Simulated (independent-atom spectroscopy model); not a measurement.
Simulated ion backscattering from a thin film (Rutherford cross sections with L'Ecuyer screening, mean atomic weights, no energy loss or resonances); ideal resolution, and atoms about as light as the ion give no peak. Conditions: 1.5 MeV ⁴He ions, scattering angle 170°.

Task: Which composition gives this spectrum?

| energy (keV) | relative intensity |
| --- | --- |
| 544 | 4.0 |
| 1282 | 38.7 |
| 1370 | 100.0 |

In this model the signal per atom, relative to the largest, is 0.0114 for the peak at 544, 0.387 for the peak at 1282, 1.00 for the peak at 1370.

A. Lu₂Ru₂O₇
B. Lu₂Ru₄O₉
C. Lu₂Ru₃O₅
D. Lu₂Ru₂O₃

Result: A. Assignments: 544 O, 1282 Ru, 1370 Lu. Intensity over signal per atom gives O 4.0/0.0114 ≈ 350, Ru 38.7/0.387 ≈ 100, Lu 100.0/1.00 ≈ 100, in the ratio 7 : 2 : 2.
